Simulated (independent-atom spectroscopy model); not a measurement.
**Electron backscattering and penetration of HoH₃O₃**

Material: HoH₃O₃, density 5.937 g/cm³ (from a cell in the Crystallography Open Database). Monte Carlo simulation with 6000 electron tracks, free-atom Dirac elastic cross sections and the Joy-Luo stopping power; no straggling, secondaries or channelling.

Input settings:

```yaml
task: "sem"
elements: ["Ho", "H", "O"]
counts: [1, 3, 3]
density: 5.937   # g/cm^3
beam_energy: [2, 5, 10]   # keV
tilt: 0   # deg
```

Beam tilt 0° from the normal.

```csv
beam (keV),backscatter coefficient,mean exit energy / beam energy,depth holding 99 % of tracks (nm),median deposition depth (nm),radius holding 90 % of exits (nm)
2,0.32,0.71,49,15,21
5,0.34,0.72,180,55,87
10,0.35,0.71,520,160,260
```

Run: 0.52 s of CPU time on 1 thread of Intel(R) Xeon(R) Processor @ 2.60GHz (shared host), peak memory 0.87 GiB.
